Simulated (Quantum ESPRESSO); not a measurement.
Field gradients of Li₆TeO₆ from a PBE PAW density (pw.x of a modified build of Quantum ESPRESSO, JTH datasets) with the all-electron reconstruction of Petrilli and co-workers, 22.5 Ha, k-mesh 5×5×5 through Γ:

```yaml
crystal:
  lattice:
    - [3.92880, 2.26829, 2.30989]
    - [-3.92880, 2.26829, 2.30989]
    - [0.00000, -4.53659, 2.30989]
  atoms:
    - { symbol: Li, position: [0.70107, 0.91557, 0.40647] }
    - { symbol: Li, position: [0.29893, 0.08443, 0.59353] }
    - { symbol: Li, position: [0.40647, 0.70107, 0.91557] }
    - { symbol: Li, position: [0.59353, 0.29893, 0.08443] }
    - { symbol: Li, position: [0.91557, 0.40647, 0.70107] }
    - { symbol: Li, position: [0.08443, 0.59353, 0.29893] }
    - { symbol: Te, position: [0.00000, 0.00000, 0.00000] }
    - { symbol: O, position: [0.77938, 0.67663, 0.06439] }
    - { symbol: O, position: [0.22062, 0.32337, 0.93561] }
    - { symbol: O, position: [0.06439, 0.77938, 0.67663] }
    - { symbol: O, position: [0.93561, 0.22062, 0.32337] }
    - { symbol: O, position: [0.67663, 0.06439, 0.77938] }
    - { symbol: O, position: [0.32337, 0.93561, 0.22062] }
```
The geometry is a computed Materials Project entry, not a measured one. It is Li6TeO6 in R-3; whether this form has been observed was not checked. Stability against distortions was not tested. Forces on the atoms reach 1.28 eV/Å at this level.

Vzz is the sum of three terms, each taken along its main axis: the smooth valence density, the ions (nucleus and frozen core) with the augmentation charges of all other spheres, and the all-electron minus smooth density in the atom's own sphere. The split hangs on the datasets.  Cores are frozen. Against all-electron runs on small test molecules, this scheme's |Vzz| missed by −2 to +6 % on O. Te had no test against all-electron runs. Spin–orbit coupling is left out, a limit on Te.

```
site                            smooth valence density  ions and other spheres  own sphere  Vzz (a.u.)
------------------------------  ----------------------  ----------------------  ----------  ----------
Te (atom 7)                                      0.066                  -0.067         [?]         [?]
O (atoms 8, 9, 10, 11, 12, 13)                   0.042                   0.257         [?]         [?]
```

Problem. Some entries are withheld; supply them.

Solution. 
- Te (atom 7), own sphere: 0.073
- Te (atom 7), Vzz (a.u.): 0.072
- O (atoms 8, 9, 10, 11, 12, 13), own sphere: 0.875
- O (atoms 8, 9, 10, 11, 12, 13), Vzz (a.u.): 1.175
